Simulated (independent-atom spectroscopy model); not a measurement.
X-ray reflectivity of Sn / Ir / WS₂ / InP

Model calculation of the specular X-ray reflectivity by Parratt recursion with Névot-Croce roughness and Henke factors; no beam divergence or background; θ is the grazing angle of incidence, not 2θ. Photon energy 6930.3 eV; layers from the top.

```
layer  density (g/cm³)  thickness (nm)  roughness of its top (nm)
   Sn             6.87            36.6                       0.63
   Ir            19.28             5.4                       0.76
  WS₂             6.62            4.54                       0.48
  InP             4.81       substrate                       0.29
```

(θ (°), log₁₀ R): (0.070, -0.02), (0.090, -0.03), (0.110, -0.04), (0.130, -0.04), (0.150, -0.05), (0.170, -0.06), (0.190, -0.07), (0.210, -0.08), (0.230, -0.09), (0.250, -0.10), (0.270, -0.11), (0.290, -0.13), (0.310, -0.15), (0.330, -0.17), (0.350, -0.21), (0.370, -0.26), (0.390, -0.35), (0.410, -0.51), (0.430, -0.66), (0.450, -0.80), (0.470, -1.25), (0.490, -1.14), (0.510, -0.90), (0.530, -1.13), (0.550, -2.42), (0.570, -1.52), (0.590, -1.05), (0.610, -1.07), (0.630, -1.48), (0.650, -2.31), (0.670, -1.50), (0.690, -1.20), (0.710, -1.24), (0.730, -1.56), (0.750, -2.17), (0.770, -1.87), (0.790, -1.51), (0.810, -1.46), (0.830, -1.65), (0.850, -2.14), (0.870, -2.52), (0.890, -2.04), (0.910, -1.82), (0.930, -1.88), (0.950, -2.19), (0.970, -2.96), (0.990, -3.05), (1.010, -2.47), (1.030, -2.34), (1.050, -2.51), (1.070, -3.02), (1.090, -4.06), (1.110, -3.26), (1.130, -3.00), (1.150, -3.15), (1.170, -3.67), (1.190, -3.52), (1.210, -3.04), (1.230, -2.90), (1.250, -3.06)

The reflectivity stays below one half from 0.39° on. Away from its ends the grid shows 8 minima deeper than 0.02 in log₁₀ R, and log₁₀ R is -3.1 at 1.25°.
